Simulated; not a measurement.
HfO2 (rutile, P4_2/mnm) under volume change, HSE06 in a plane-wave PAW code, shape and atoms relaxed at each volume.

| V (Å³/atom) | E − E(relaxed) (meV/atom) | P (GPa) | gap on the k-mesh (eV) |
|---|---|---|---|
| 11.449 | 83.8 | 25.73 | 6.02 |
| 11.827 | 35.2 | 15.77 | 5.89 |
| 12.204 | 8.3 | 7.27 | 5.76 |
| 12.582 | 0.0 | 0.01 | 5.65 |
| 12.959 | 7.4 | -6.16 | 5.55 |
| 13.337 | 28.1 | -11.32 | 5.48 |
| 13.714 | 60.0 | -15.63 | 5.42 |

What does a third-order Birch–Murnaghan fit give for V₀, B₀ and B′?

V₀ = 12.58 Å³/atom, B₀ = 221 GPa, B′ = 4.5.

How does the gap respond to pressure, on average over these volumes?

dE_g/d ln V ≈ -3.3 eV, so dE_g/dP = −(dE_g/d ln V)/B₀ ≈ 15 meV/GPa (for the gap sampled on this mesh).

A made-up cell: these elements were put on the sites of a structure type; the Crystallography Open Database copy checked does not list it. It is not the phase usual at ambient conditions (monoclinic, space group No. 14). The cell was relaxed with HSE06 under the symmetry of its start; its stability against distortions is not shown here. The run is not spin-polarised. Spin–orbit coupling is left out wherever it is not named.

Potentials: the later of the program's two PAW sets.
